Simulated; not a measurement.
**Hf₂NO and its competing phases**

Level of theory: DFT PBE, scalar-relativistic, plane waves, PAW. All cells share a 420 eV cutoff and Γ-centred k meshes spaced at most about 0.3 Å⁻¹ (about 0.25 or finer for metals, 2π included). No spin polarisation.

Formation energies are uncorrected and refer to the elements' standard structures at the same level (N₂, O₂ as molecules).

Temperature and zero-point effects are left out. These runs have no spin–orbit coupling, which can matter for Hf. In Hf2NO P-4m2 an odd number of electrons in the primitive cell allows no gap without spin; a larger cell or a magnetic state could open one. A magnetic state wasn't ruled out in cells without spin, among them Hf2NO P-4m2.


The candidate was reached from: ZnGeAs2 type (P-4m2).

```
Hf N O
1.0
     3.48642    0.00000    0.00000
     0.00000    3.48642    0.00000
     0.00000    0.00000    4.95163
Hf N O
2 1 1
Direct
  0.50000 0.00000 0.73814
  0.00000 0.50000 0.26186
  0.00000 0.00000 0.50000
  0.50000 0.50000 0.00000
```

**Question.** Is it stable, and against what?

**Answer.** Not stable. Its formation energy is -1.748 eV/atom. The lowest competing mixture at this composition is this:

| phase | space group | source | share of atoms | ΔE_f (eV/atom) |
| --- | --- | --- | --- | --- |
| Hf3N2 | R-3m (No. 166) | Materials Project | 0.6250 | -1.407 |
| HfO2 | P2_1/c (No. 14) | COD | 0.3750 | -3.461 |

The mixture lies at -2.177 eV/atom, and the candidate lies at least 0.43 eV/atom above it. The candidate matches no cell in the subsets of the Crystallography Open Database and the Materials Project at hand. A phase this far over the hull is unlikely to be made.
